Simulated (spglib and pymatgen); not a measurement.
```
CELL_PARAMETERS angstrom
      3.88993     0.00000     0.00000
      0.00000     3.88993     0.00000
      0.00000     0.00000     3.88993
ATOMIC_POSITIONS crystal
  Al 0.00000 0.00000 0.00000
  Pt 0.00000 0.50000 0.50000
  Pt 0.50000 0.00000 0.50000
  Pt 0.50000 0.50000 0.00000
```

Compute the reciprocal basis b1, b2, b3 (a_i·b_j = 2π δ_ij).

rows in 1/Å:
```
1.6152  0.0000  0.0000
0.0000  1.6152  0.0000
0.0000  0.0000  1.6152
```

Zone volume 4.214 Å⁻³.

How many irreducible k-points remain of a Γ-centred 11×11×11 mesh, with time reversal?

56 of 1331.

Structure: Materials Project mp-188, relaxed with DFT. Analysis: spglib and pymatgen, 0.01 Å.
